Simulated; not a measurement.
This is a known allotrope of Hf, reached from a generated start. Known forms of Hf include space group No. 194.

The end point of a relaxation of Hf. These are PBEsol (plane waves to 420 eV, PAW, scalar-relativistic) values and carry that method's errors.

```cif
data_Hf
_chemical_formula_sum 'Hf1'
_space_group_name_H-M_alt 'P 1'
_space_group_IT_number 1
_cell_length_a 3.02248
_cell_length_b 3.02248
_cell_length_c 3.02248
_cell_angle_alpha 109.471
_cell_angle_beta 109.471
_cell_angle_gamma 109.471
loop_
_space_group_symop_operation_xyz
  'x, y, z'
loop_
_atom_site_label
_atom_site_type_symbol
_atom_site_fract_x
_atom_site_fract_y
_atom_site_fract_z
_atom_site_occupancy
Hf1 Hf 0.00000 0.00000 0.00000 1
```

Q: Find the space group and the Wyckoff positions (tolerance 0.01 Å).

A: Space group Im-3m (No. 229); a = 3.4901 Å, b = 3.4901 Å, c = 3.4901 Å, α = 90.00°, β = 90.00°, γ = 90.00°

| atom | site | symmetry | x | y | z |
|---|---|---|---|---|---|
| Hf | 2a | m-3m | 0.0000 | 0.0000 | 0.0000 |

This is the bcc (W type).

Q: Give the shortest distances between elements (the closest pairs, up to four, under 3.6 Å).

A: Hf–Hf 3.02 Å.

```yaml
volume_per_atom: 21.26 Å³
density: 13.94 g/cm³
band_gap: zero (metallic)
Density of states at the Fermi level: about 1.6 states/eV/atom (0.05 eV Fermi–Dirac broadening, 19×19×19 k-mesh)
```

No spin polarisation in the result.

The run could not lose the symmetry of its start.
